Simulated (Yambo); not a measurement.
Material: a free-standing WSe2 monolayer (symmetry P-6m2, slab cell 16.3 Å high); a = 3.2866 Å, b = 3.2866 Å, c = 16.3000 Å, α = 90.00°, β = 90.00°, γ = 120.00° (3 atoms in the cell). The layer was cut from Materials Project entry mp-1821 and relaxed with PBE+D3(BJ) in a cell 16.3 Å high, with the Coulomb interaction truncated along z.

With PBE (stringent potentials; pw.x of Quantum ESPRESSO, ONCV potentials, no spin-orbit coupling), the gap between the mesh's edge points (K → (0.167, 0.167)) is 1.650 eV.

Q: By how much does one-shot G0W0 (Yambo; 6×6×1 Γ-centred k mesh, bands 20 to 122 and a 6 Ry block in the screening, 122 bands in G with the Bruneval-Gonze terminator, plasmon pole fitted at 27.2 eV, slab-truncated Coulomb interaction, stochastic integration of W near q = 0) open this gap, and what gap results?

A: The correction is 0.665 eV, giving 2.315 eV, 1.4 times the PBE value.  Convergence of the G0W0 settings was not tested. Spin-orbit coupling is left out, which matters for elements this heavy: edges can move by tenths of an eV.
